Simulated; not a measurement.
W:
```
CELL_PARAMETERS angstrom
      2.57680     1.48772     9.31371
     -2.57680     1.48772     9.31371
      0.00000    -2.97544     9.31371
ATOMIC_POSITIONS crystal
  W  0.08947 0.08947 0.58608
  W  0.58608 0.08947 0.08947
  W  0.08947 0.58608 0.08947
  W  0.41392 0.91053 0.91053
  W  0.91053 0.91053 0.41392
  W  0.91053 0.41392 0.91053
  W  0.16730 0.16730 0.16730
  W  0.83270 0.83270 0.83270
  W  0.00000 0.00000 0.00000
  W  0.45478 0.45478 0.45478
  W  0.54522 0.54522 0.54522
  W  0.34694 0.34694 0.34694
  W  0.65306 0.65306 0.65306
```

Relaxed with r²SCAN. Special points in fractions of this cell's reciprocal vectors: Γ (0.000, 0.000, 0.000); T (0.500, 0.500, 0.500); H2 (0.816, 0.184, 0.500); H0 (0.500, -0.184, 0.184); L (0.500, 0.000, 0.000); S0 (0.342, -0.342, 0.000); S2 (0.658, 0.000, 0.342); F (0.500, 0.000, 0.500).

Q: List the band energies nearest the Fermi level at these points for DFT-r²SCAN with PAW potentials.

A: In eV from the Fermi level; about four levels below and three above (degenerate sets whole), none deeper than 8.9 eV; points with the same levels are listed once.

| k | below | above |
|---|---|---|
| Γ | -0.79 -0.32 -0.20 -0.20 | 0.03 0.03 0.36 |
| T | -0.74 -0.63 -0.02 -0.02 | 0.00 0.00 0.73 0.73 |
| H2 | -0.48 -0.32 -0.22 -0.14 | 0.05 0.33 0.37 |
| L | -1.11 -0.90 -0.60 -0.25 | 0.04 0.15 0.36 |
| S0 | -0.45 -0.36 -0.26 -0.04 | 0.07 0.26 0.32 |
| F | -0.57 -0.55 -0.38 -0.14 | 0.24 0.70 0.74 |

Space group R-3m. The start of the workflow was typed in or built on a structure type; neither database checked (COD, Materials Project) lists it. It is not the phase usual at ambient conditions (space group No. 229). The cell was relaxed with r²SCAN under the symmetry of its start; whether a distortion lowers the energy is not shown. The run is not spin-polarised. Spin–orbit coupling is left out wherever it is not named.

Potentials: the earlier of the program's two PAW sets. The files were generated under PBE; for other functionals the program regenerates the frozen cores, and for LDA and PBEsol the local potential too.
